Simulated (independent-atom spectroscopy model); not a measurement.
## X-ray reflectivity of CdTe / Zr / Si₃N₄ / Si

Calculated: specular X-ray reflectivity by Parratt recursion with Névot-Croce roughness and Henke factors; no beam divergence or background; θ is the grazing angle of incidence, not 2θ. Photon energy 8047.8 eV; layers from the top.

```
layer  density (g/cm³)  thickness (nm)  roughness of its top (nm)
 CdTe             5.47            15.1                       0.36
   Zr             5.88             2.1                        0.7
Si₃N₄             3.13              15                       0.34
   Si             2.33       substrate                       0.96
```

(θ (°), log₁₀ R): (0.080, -0.03), (0.110, -0.04), (0.140, -0.05), (0.170, -0.07), (0.200, -0.08), (0.230, -0.11), (0.260, -0.16), (0.290, -0.27), (0.320, -0.47), (0.350, -0.75), (0.380, -1.31), (0.410, -1.63), (0.440, -1.45), (0.470, -1.52), (0.500, -1.72), (0.530, -1.91), (0.560, -2.16), (0.590, -2.58), (0.620, -2.61), (0.650, -2.30), (0.680, -2.21), (0.710, -2.32), (0.740, -2.55), (0.770, -2.81), (0.800, -3.08), (0.830, -3.35), (0.860, -3.23), (0.890, -2.93), (0.920, -2.80), (0.950, -2.83), (0.980, -3.02), (1.010, -3.32), (1.040, -3.67), (1.070, -3.90), (1.100, -3.80), (1.130, -3.52), (1.160, -3.34), (1.190, -3.29), (1.220, -3.39), (1.250, -3.62)

The reflectivity stays below one half from 0.32° on. Away from its ends the grid shows 4 minima deeper than 0.02 in log₁₀ R, and log₁₀ R is -3.6 at 1.25°.
